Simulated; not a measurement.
Fe$_{2}$OS$_{2}$:
```yaml
crystal:
  lattice:
    - [3.75968, 0.00000, 0.00000]
    - [0.00000, 3.75968, 0.00000]
    - [0.00000, 0.00000, 32.00000]
  atoms:
    - { symbol: O, position: [0.00000, 0.00000, 0.50000] }
    - { symbol: Fe, position: [0.50000, 0.00000, 0.50000] }
    - { symbol: Fe, position: [0.00000, 0.50000, 0.50000] }
    - { symbol: S, position: [0.50000, 0.50000, 0.54613] }
    - { symbol: S, position: [0.50000, 0.50000, 0.45387] }
```
The run is spin-polarised; directions of the spins, atom by atom: 0 ↑ ↑ 0 0.
Free-standing layer in the xy plane with vacuum along z and no interaction between images.

In-plane strain on the PBE-relaxed layer, atoms relaxed; the unnamed program at the PBE level (PAW). Strained cells keep their symmetry and size, so buckling under compression is not allowed; words on stability below refer to the unstrained layer.

| strain x / y (%) | ΔE (meV/atom) | tension xx (N/m) | tension yy (N/m) | thickness (Å) | work function (eV) |
|---|---|---|---|---|---|
| -2 / -2 | 12.2 | -3.70 | -3.70 | 2.99 | 5.42 |
| -1 / 0 | 1.3 | -1.39 | -0.45 | 2.96 | 5.44 |
| 0 / 0 | 0.0 | -0.01 | -0.01 | 2.95 | 5.44 |
| 1 / 0 | 1.2 | 1.34 | 0.47 | 2.94 | 5.45 |
| 2 / 2 | 12.7 | 3.43 | 3.43 | 2.91 | 5.45 |

Space group P4/mmm (V2Se2O-type). The layer was typed in or built on a layer type; whether it exists free-standing was not checked. The PBE relaxation kept the symmetry of its start; its stability against distortions is not shown here. Magnetic state: ferromagnetic, chosen from 5 collinear starts compared on coarse meshes (ties went to the first, and starts can fall back to one state), not a proven ground state. No Hubbard U is applied.

Potentials: the later of the program's two PAW sets.
